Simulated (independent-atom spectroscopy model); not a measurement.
# Co₃Sn₂: electron backscattering and penetration

Material: Co₃Sn₂, density 9.15 g/cm³ (from a DFT-relaxed cell). Monte Carlo simulation with 6000 electron tracks, free-atom Dirac elastic cross sections and the Joy-Luo stopping power; no straggling, secondaries or channelling.

Input settings:

```yaml
task: "sem"
elements: ["Co", "Sn"]
counts: [3, 2]
density: 9.15   # g/cm^3
beam_energy: [7, 20, 30]   # keV
tilt: 70   # deg
```

Beam tilt 70° from the normal.

```
beam (keV)  backscatter coefficient  mean exit energy / beam energy  depth holding 99 % of tracks (nm)  median deposition depth (nm)  radius holding 90 % of exits (nm)
         7                     0.60                            0.81                                160                            39                                 98
        20                     0.62                            0.83                                900                           230                                510
        30                     0.63                            0.84                               1800                           440                               1000
```

Run: 1.3 s of CPU time on 1 thread of Intel(R) Xeon(R) Processor @ 2.60GHz (shared host), peak memory 0.87 GiB.
